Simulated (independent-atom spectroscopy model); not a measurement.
# Ba₂NaCu₃O₆: electron backscattering and penetration

Material: Ba₂NaCu₃O₆, density 5.421 g/cm³ (from a DFT-relaxed cell). Monte Carlo simulation with 6000 electron tracks, free-atom Dirac elastic cross sections and the Joy-Luo stopping power; no straggling, secondaries or channelling.

Input settings:

```yaml
task: "sem"
elements: ["Ba", "Na", "Cu", "O"]
counts: [2, 1, 3, 6]
density: 5.421   # g/cm^3
beam_energy: [10, 15, 50]   # keV
tilt: 45   # deg
```

Beam tilt 45° from the normal.

```tsv
beam (keV)	backscatter coefficient	mean exit energy / beam energy	depth holding 99 % of tracks (nm)	median deposition depth (nm)	radius holding 90 % of exits (nm)
10	0.42	0.73	510	140	310
15	0.42	0.74	990	280	620
50	0.43	0.76	7500	2100	4500
```

Run: 2.3 s of CPU time on 1 thread of Intel(R) Xeon(R) Processor @ 2.60GHz (shared host), peak memory 0.87 GiB.
